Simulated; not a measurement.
FeP₄ in space group C222_1 (No. 20; Fe on 4b, P on 8c, P on 8c) under volume change, PBE in a plane-wave PAW code, shape and atoms relaxed at each volume.

| V (Å³/atom) | E − E(relaxed) (meV/atom) | P (GPa) | gap on the k-mesh (eV) |
|---|---|---|---|
| 12.929 | 60.0 | 16.42 | 0.86 |
| 13.356 | 25.1 | 10.00 | 0.86 |
| 13.782 | 5.9 | 4.59 | 0.84 |
| 14.208 | 0.0 | 0.00 | 0.82 |
| 14.634 | (withheld) | (withheld) | (withheld) |
| 15.061 | 20.0 | -7.12 | 0.74 |
| 15.487 | (withheld) | (withheld) | (withheld) |

Q: Complete the blanks.

A: 
- 14.634, E − E(relaxed) (meV/atom): 5.3
- 14.634, P (GPa): -3.87
- 14.634, gap on the k-mesh (eV): 0.78
- 15.487, E − E(relaxed) (meV/atom): 42.7
- 15.487, P (GPa): -9.86
- 15.487, gap on the k-mesh (eV): 0.69

Q: What does a third-order Birch–Murnaghan fit give for V₀, B₀ and B′?

A: V₀ = 14.21 Å³/atom, B₀ = 140 GPa, B′ = 4.6.

The first step of the workflow began from a Materials Project structure, measured or hypothetical; the Crystallography Open Database files this formula in space group No. 20, but the cells were not matched. Whether it is the stable phase at ambient conditions was not checked. The cell was relaxed with PBE under the symmetry of its start; its stability against distortions is not shown here. The run is not spin-polarised.

Potentials: the later of the program's two PAW sets.
